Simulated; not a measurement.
GeTe2Pb, ordered on the rocksalt lattice (R-3m) with 4 atoms a cell, relaxed with r2SCAN, was run under altered settings. All numbers are computed, without spin polarisation but where a row says otherwise.

```
Ge Pb Te
1.0
     2.20259    1.27166    7.29248
    -2.20259    1.27166    7.29248
     0.00000   -2.54333    7.29248
Ge Pb Te
1 1 2
Direct
  0.00000 0.00000 0.00000
  0.50000 0.50000 0.50000
  0.25862 0.25862 0.25862
  0.74138 0.74138 0.74138
```

The base run's other keys:
```yaml
kpoints:
  mp_grid: { grid: [4, 4, 4] }
hamiltonian:
  xc: hse06
scf:
  occupations: { method: fixed }
  n_extra_bands: 5
```

It takes 17 iterations with 2425 plane waves at 420 eV and 13 k points, and leaves a mean stress of -0.42 GPa. The gap over this mesh is 0.969 eV.

Outcomes, with energy and stress as changes against the base:

| setting | outcome | ΔF (meV/atom) | Δ mean stress (GPa) | gap on the mesh (eV) | iterations |
| --- | --- | --- | --- | --- | --- |
| PBE hybrid, exx coeff 0.3, omega 0.2078 1/Å | converged | – | -0.2 | 1.045 | 21 |
| PBE hybrid, exx coeff 1.0, unscreened | converged | – | -2.1 | 4.756 | 28 |
| basis.ecutwfc: 600 | converged | -1.3 | 0.0 | 0.969 | 17 |
| magnetization.initial_magnetization: 0.5 | refused | – | – | – | – |

A dash marks a value that wasn't obtained or can't be compared. Stress is positive in compression.

- PBE hybrid, exx coeff 0.3, omega 0.2078 1/Å. That is 30 % exact exchange, screened with ω = 0.2078 1/Å, against HSE06's 25 % screened at 0.208 1/Å. The mean stress moves by -0.2 GPa and the gap on the mesh by +0.076 eV (to 1.045). Totals of different functionals aren't comparable.
- PBE hybrid, exx coeff 1.0, unscreened. That is 100 % exact exchange, at all ranges, against HSE06's 25 % screened at 0.208 1/Å. The mean stress moves by -2.1 GPa and the gap on the mesh by +3.787 eV (to 4.756). Totals of different functionals aren't comparable.
- basis.ecutwfc: 600. 4109 plane waves in place of 2425. The free energy moves by -1.3 meV an atom, the mean stress by 0.0 GPa and the gap on the mesh by 0.000 eV (to 0.969). The base cutoff was converged to that degree.
- magnetization.initial_magnetization: 0.5. It is rejected at once. Error: inconsistent input (scf.occupations.method, magnetization): a σ = 0 step fill (method: fixed, or a smearing width below the step floor) with no hard lock on the total moment puts the same N_el/2 bands in each spin channel, which gives a total moment of zero, but the starting moments sum to +0.5000 μB […]

Spin-orbit coupling is left out; in compounds of Pb, Bi, Tl or Hg it can lower a gap by up to about 1 eV, split its edges or invert the bands.

The program warns that its thresholds are loose for a hybrid's stress.

Run times: 4 of the runs behind this (inputs of 4 atoms) took 33 to 70 s of wall time each, on 4 threads (processor not recorded). Among them: HSE06 single point, 33 s. Launch command: `dft run input.yaml --threads 4 --pin off --max-ram 3686MiB --backend cpu --events-out ev --progress --plain --runs-dir out`. The program was a development build.
